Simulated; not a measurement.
A sheet of FGe2 (diamond (111) sheet of 2 bilayers, P-3m1 in the vacuum cell, 6 atoms) under equal strain ε along x and y, atoms relaxed, plane-wave PAW r²SCAN+D4. Strained cells keep size and symmetry, so buckling is not allowed; words on stability below refer to the unstrained layer.

```tsv
ε (%)	tension xx (N/m)
-4	?
-2	-2.58
0	0.00
2	2.08
4	3.60
```

Question: Fit the shown tensions and predict the withheld one.

Answer: A parabola gives σ = 0.01 + 116.4ε + (-663)ε² N/m, whose slope estimates C11 + C12. At ε = -0.04 that is -5.71 N/m. The run itself gave -5.70 N/m.

The layer was typed in or built on a layer type; whether it exists free-standing was not checked. The r²SCAN+D4 relaxation kept the symmetry of its start; whether a distortion lowers the energy is not shown.

Potentials: the later of the program's two PAW sets.
